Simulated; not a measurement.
ScBi:
```
CELL_PARAMETERS angstrom
      0.00000     3.00529     3.00529
      3.00529     0.00000     3.00529
      3.00529     3.00529     0.00000
ATOMIC_POSITIONS crystal
  Sc 0.50000 0.50000 0.50000
  Bi 0.00000 0.00000 0.00000
```

Relaxed with DFT-r²SCAN with PAW potentials. Indices refer to the conventional cell of Fm-3m, a = b = c = 6.0106 Å, α = β = γ = 90.00°.

Q: Simulate the powder diffraction pattern (Cu Kα, λ = 1.54184 Å; lines above 1 %) up to 2θ = 90°.

A: Simulated powder pattern, Cu Kα, λ = 1.54184 Å (kinematic, ideal powder, no thermal factors, no anomalous dispersion; the 30 strongest lines at most, above 1 %, up to 2θ = 90°):

| 2θ (°) | d (Å) | I/Imax (%) | hkl |
|---|---|---|---|
| 25.67 | 3.470 | 77 | (111) |
| 29.73 | 3.005 | 100 | (200) |
| 42.54 | 2.125 | 76 | (220) |
| 50.35 | 1.812 | 41 | (311) |
| 52.76 | 1.735 | 27 | (222) |
| 61.73 | 1.503 | 13 | (400) |
| 67.98 | 1.379 | 18 | (331) |
| 70.00 | 1.344 | 35 | (420) |
| 77.86 | 1.227 | 26 | (422) |
| 83.59 | 1.157 | 14 | (511)+(333) |

The workflow started from a Materials Project entry (that database holds measured and hypothetical structures alike); the Crystallography Open Database copy checked does not list it. With Sc and Bi taken as one species the cell has the higher symmetry Pm-3m, so it may be an ordered model of a mixed-site phase. Whether it is the stable phase at ambient conditions was not checked. The r²SCAN relaxation kept the symmetry of its start; whether a distortion lowers the energy is not shown. The run is not spin-polarised. Scalar-relativistic: spin–orbit coupling is off unless named, which matters more the heavier the elements.

Potentials: the later of the program's two PAW sets.
